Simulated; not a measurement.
**What moves the field gradients of Sc5Si6Pd4?**

Cell of run 1: a refined structure from the COD.

```cif
data_Sc5Si6Pd4
_symmetry_space_group_name_H-M 'Immm'
_symmetry_Int_Tables_number 71
_cell_length_a 3.9767
_cell_length_b 9.4598
_cell_length_c 13.1590
_cell_angle_alpha 90.000
_cell_angle_beta 90.000
_cell_angle_gamma 90.000
loop_
_atom_site_label
_atom_site_type_symbol
_atom_site_symmetry_multiplicity
_atom_site_Wyckoff_symbol
_atom_site_fract_x
_atom_site_fract_y
_atom_site_fract_z
Sc1 Sc 2 a 0.0000 0.0000 0.0000
Sc2 Sc 4 i 0.0000 0.0000 0.2725
Sc4 Sc 4 h 0.0000 0.1719 0.5000
Si6 Si 8 l 0.0000 0.3763 0.3536
Si10 Si 4 j 0.5000 0.0000 0.4111
Pd Pd 8 l 0.0000 0.2673 0.1684
```

One atom of each set is listed; the run and its k-mesh use a cell of 15 atoms with edges of 8.34, 8.34, 8.34 Å.

Relaxed positions (PBE, cell held):

Sc1 (0.0000, 0.0000, 0.0000)
Sc2 (0.0000, 0.0000, 0.2722)
Sc4 (0.0000, 0.1707, 0.5000)
Si6 (0.0000, 0.3763, 0.3541)
Si10 (0.5000, 0.0000, 0.4112)
Pd (0.0000, 0.2674, 0.1684)

All runs are DFT with the program (plane waves and PAW, scalar-relativistic unless spin–orbit coupling is named, Γ-centred meshes, Fermi–Dirac smearing where given) in this cell.

Run 1: PBE, atoms as given; 420 eV, 9×9×9 k-points, smearing 0.05 eV.
Run 2: PBE, atoms relaxed; 420 eV, 9×9×9 k-points, smearing 0.05 eV.
Run 3: r2SCAN, at the relaxed atoms; 500 eV, 9×9×9 k-points, smearing 0.05 eV.

```tsv
run	Sc1 V_zz (η)	Sc2 V_zz (η)	Si10 V_zz (η)	Pd V_zz (η)
1	-1.71 (0.82)	0.19 (0.86)	1.34 (0.39)	5.35 (0.47)
2	?	?	?	?
3	-1.79 (0.79)	0.39 (0.05)	1.47 (0.44)	5.70 (0.51)
```

V_zz in 10²¹ V/m²; 4 of the 6 sets of like atoms are followed.

(1) Estimate the row of run 2.

Results:

(1) Sc1: -1.70 (0.87); Sc2: 0.17 (0.97); Si10: 1.38 (0.37); Pd: 5.35 (0.48). It lies nearest to run 1, from whose tensors on these sites it differs by 0.05 at most (largest principal value of the difference, on Si10). Taken one at a time, the functional (r2SCAN with its higher cutoff) moves the tensors on these sites by up to 0.46 (largest principal value of the change, on Pd), the positions of the atoms (as given or relaxed) by 0.05 (Si10).

Without spin–orbit coupling (the program notes it for Pd) the gradients can shift by some per cent, and by up to a factor of two, as the program warns. With these PAW files V_zz is typically within 2 to 3 % of all-electron values, but misses above 10 % occur on Pd. In runs 1, 2, 3 there is no gap above 0.1 eV, so the gradients can move by 10 % or more with the k-mesh.

Cost: 3 timed runs behind this (inputs of 15 atoms) needed 7.7 to 18 min of wall time each, on one thread of Arm Neoverse N1. Launch command: `dft run input.yaml --threads 1 --pin off --max-ram 3072MiB --backend cpu --events-out ev --progress --plain --runs-dir out`. The hosts were shared, and the program was a development build.
